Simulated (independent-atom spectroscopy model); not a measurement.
## X-ray fluorescence of SrAl₂H₂

Material: SrAl₂H₂, density 2.847 g/cm³ (from a cell in the Crystallography Open Database). Simulated primary fluorescence of a thick homogeneous sample (Sherman equation, xraylib cascade cross sections); no secondary enhancement or detector response. Only a fixed set of main lines is modelled (Kα, Kβ; from Sc Lℓ, Lη, Lα, Lβ1-4,6,15, Lγ1-3; from Gd Mα and Mβ, which are rough), and Siegbahn partners within 80 eV are merged at their weighted mean. Lines under 1 keV or 0.3 % are left out.

Conditions: 40 keV photons, incidence 90°, take-off 30° from the surface.

```csv
energy (keV),assignment,relative intensity,depth (μm)
14.142,"Sr Kα1,2",100.0,82
15.832,"Sr Kβ1,3",20.5,110
16.085,Sr Kβ2,2.7,110
```

The depth is the 1/e sampling depth of each line in this geometry.

No peak is listed for Al, H: its lines are not excited, lie outside the range or fall under the cut.
